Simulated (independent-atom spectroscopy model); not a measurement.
# Electron backscattering and penetration of Sr₂GdMnCrO₇

Material: Sr₂GdMnCrO₇, density 6.078 g/cm³ (from a DFT-relaxed cell). Monte Carlo simulation with 6000 electron tracks, free-atom Dirac elastic cross sections and the Joy-Luo stopping power; no straggling, secondaries or channelling.

Beam tilt 60° from the normal.

| beam (keV) | backscatter coefficient | mean exit energy / beam energy | depth holding 99 % of tracks (nm) | median deposition depth (nm) | radius holding 90 % of exits (nm) |
| --- | --- | --- | --- | --- | --- |
| 5 | 0.49 | 0.75 | 150 | 36 | 91 |
| 7 | 0.49 | 0.76 | 240 | 63 | 150 |
| 15 | 0.51 | 0.77 | 850 | 220 | 530 |

Run: 0.80 s of CPU time on 1 thread of Intel(R) Xeon(R) Processor @ 2.60GHz (shared host), peak memory 0.87 GiB.
